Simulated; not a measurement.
Settings compared: Li$_{2}$MgB

The input file (plane waves):

```yaml
crystal:
  lattice:
    - [4.047276, 0.0, 0.0]
    - [-2.023638, 3.505044, 0.0]
    - [0.0, 0.0, 8.055743]
  atoms:
    - { symbol: Li, position: [0.3333, 0.6667, 0.5808] }
    - { symbol: Li, position: [0.6666, 0.3333, 0.0808] }
    - { symbol: Li, position: [0.3333, 0.6667, 0.9192] }
    - { symbol: Li, position: [0.6667, 0.3334, 0.4192] }
    - { symbol: Mg, position: [0.0, 0.0, 0.25] }
    - { symbol: Mg, position: [0.0, 0.0, 0.75] }
    - { symbol: B, position: [0.3333, 0.6667, 0.25] }
    - { symbol: B, position: [0.6666, 0.3333, 0.75] }
  symmetry: { tolerance: 0.0003 }
kpoints:
  mp_grid: { grid: [5, 5, 3], shift: [0, 0, 0] }
magnetization:
  spin_polarized: false
scf:
  occupations: { method: fermi_dirac }
hamiltonian:
  pseudopotentials: { kind: paw }
  xc: pbe
basis:
  ecutwfc: 420
output:
  forces: true
  stress: true
  eigenvalues: true
```

Run with:

```bash
dft run input.yaml --threads 1 --pin off --max-ram 2560MiB --backend cpu --events-out ev --progress --plain --runs-dir out
```

Origin of the cell: a known structure type with other elements, at an estimated volume, so it need not be a known compound.

The smearing width isn't typed, so it takes its default of 0.1 eV.

Output of this run (shortened):

```
Warning: the atoms were moved onto the symmetric positions of the space group found under crystal.symmetry.tolerance 3.0e-4 (fractional; no operation is sought that the atoms, as they stand i […]
Pseudopotentials: kind: paw
Pseudopotential: Li, paw, valence charge 3, recommended cutoff 420 eV (normal), Li.paw
Pseudopotential: Mg, paw, valence charge 10, recommended cutoff 420 eV (normal), Mg.paw
Pseudopotential: B, paw, valence charge 3, recommended cutoff 420 eV (normal), B.paw
Functional definition: PBE
  exchange = pbe_x(kappa = kappa, mu = beta*pi^2/3)
  correlation = pbe_c(beta = beta)
Crystal: 8 atoms, lattice volume = 114.278 Å³
Basis set: ecut = 420 eV, 2235 PW (Γ), exchange–correlation on 60×60×108 points (8 copies of the dense FFT grid, shifted against one another)
Bands: 27, of which v1, the nominal top of the filled ones, is band 19 counted from 1 (18 counted from 0)
Symmetry: 24 space group operations
[… 8 lines left out …]
Initial density: superposition of atomic densities (neutral atoms: chi_scale 0, normalization atom), corrected by the library's trained network
Functional: x = pbe(κ = 0.804, μ = 0.219515), c = pbe(β = 0.066725)
SCF iter   1: F=—  HF=-4976.062663 eV  Δρ=2.40e-3  dr2=1.03e-2  defer=7
SCF iter   2: F=—  HF=-4976.060706 eV  Δρ=1.29e-3  dr2=2.61e-3  defer=8
SCF iter   3: F=—  HF=-4976.060479 eV  Δρ=2.27e-4  dr2=7.71e-5  defer=1
SCF iter   4: F=—  HF=-4976.060361 eV  Δρ=5.32e-5  dr2=2.87e-6  defer=1
SCF iter   5: F=—  HF=-4976.060360 eV  Δρ=1.20e-5  dr2=2.00e-7  defer=1
SCF iter   6: F=-4976.060360 eV  HF=-4976.060360 eV  Δρ=1.61e-6  dr2=2.15e-9
SCF 1 converged in 6 iterations: F = -4976.060360 eV  dr2 = 2.15e-9
SCF converged after 6 iterations
Free energy (F): -4976.060360 eV
Harris-Foulkes:  -4976.060360 eV  (|F-HF|=5.03e-10)
Internal energy: -4975.978187 eV  (E = F + TS)
E sigma→0 (E₀):  -4976.019273 eV
Entropy (-TS):   -0.082172 eV (-10.272 meV/atom)
Fermi energy:    3.866800 eV
--- Per-component energies (eV) ---
  E_band       = -1050.358008
  E_kinetic    = 324.006940
  E_local      = -3998.381777  (includes V_loc(G=0)·N_el)
  E_nonlocal   = 83.593743
  E_hartree    = 1425.287343
  E_xc         = -161.116901
  E_vxc        = -201.189944  (∫ρ·V_xc dr)
  E_paw        = -824.462809  (= ΣΔE_a)
  E_vpaw       = -108.961002  (= ΣTr[D̂ρ^β])
  E_aug_tail   = 0.000061  (compensation charges beyond the density's cutoff)
  E_ewald      = -1824.904787
  E_smearing   = -0.082172  (= −TS)
  Σ components = -4976.060360   (vs F -4976.060360, Δ=0.00e0)
--- Forces (eV/Å), atoms counted from 1 ---
  atom   1  Li     0.000000    -0.000000    -0.268101
  atom   2  Li     0.000000     0.000000    -0.268101
  atom   3  Li     0.000000    -0.000000     0.268101
  atom   4  Li     0.000000     0.000000     0.268101
  atom   5  Mg     0.000000    -0.000000     0.000000
  atom   6  Mg     0.000000     0.000000     0.000000
  atom   7  B      0.000000     0.000000     0.000000
  atom   8  B     -0.000000    -0.000000     0.000000
  max |Σ_I F_I| component: 5.55e-17 eV/Å
--- Stress (GPa, compression-positive) ---
        2.003271       0.000000       0.000000
        0.000000       2.003271       0.000000
        0.000000       0.000000      -3.385578
  P = ⅓ Tr σ = 0.2070 GPa (2.070 kbar)
```

The same input was run again with these changes:

1. `basis.ecutwfc` 420 → "51.4 Ry"
2. `kpoints.mp_grid.grid` [5, 5, 3] → [2, 2, 1]; `magnetization` { spin_polarized: false } → { spin_polarized: true } (starts: small); `hamiltonian.dispersion` default → d3bj; typed moments: Li1 0.2, Li2 0.2, Li3 0.2, Li4 0.2, Mg5 0.2, Mg6 0.2, B7 0.2, B8 0.2
3. `accuracy` default → low; `hamiltonian.pseudopotentials` { kind: paw } → { kind: nc, accuracy: standard }
4. `scf.mixing` default → { algorithm: anderson, beta: 1.0, ndim: 1, preconditioner: none }; `scf.max_iter` default → 60

```json
{"run": "base", "end": "converged", "SCF iterations": "6", "P (GPa)": "0.21", "max force component (eV/Å)": "0.268", "moment (μB)": "–", "ΔE(σ→0) (meV/atom)": "0"}
{"run": "1", "end": "converged", "SCF iterations": "6", "P (GPa)": "0.20", "max force component (eV/Å)": "0.268", "moment (μB)": "–", "ΔE(σ→0) (meV/atom)": "-0.53"}
{"run": "2", "end": "converged", "SCF iterations": "14", "P (GPa)": "-3.32", "max force component (eV/Å)": "0.328", "moment (μB)": "0.00", "ΔE(σ→0) (meV/atom)": "–"}
{"run": "3", "end": "converged", "SCF iterations": "11", "P (GPa)": "4.58", "max force component (eV/Å)": "0.288", "moment (μB)": "–", "ΔE(σ→0) (meV/atom)": "–"}
{"run": "4", "end": "converged", "SCF iterations": "47", "P (GPa)": "0.21", "max force component (eV/Å)": "0.268", "moment (μB)": "–", "ΔE(σ→0) (meV/atom)": "0.00"}
```

Energies are compared only where functional, datasets, charge and starting cell are the same.

Not properties of the system: run 2 (too coarse or loose: `kpoints.mp_grid.grid` = [2, 2, 1]), run 3 (too coarse or loose: `accuracy` = low).

Caveats of the base run: the k mesh is coarse if the cell is a metal.

Run 2: a starting moment was lost.
Run 3: the cutoff lies below the datasets' advice.

The base run took 2.2 s on 1 thread of Intel(R) Xeon(R) Platinum 8259CL CPU @ 2.50GHz (Skylake/Cascade Lake), on a shared host, peak memory 0.41 GiB, from the program's own first density.
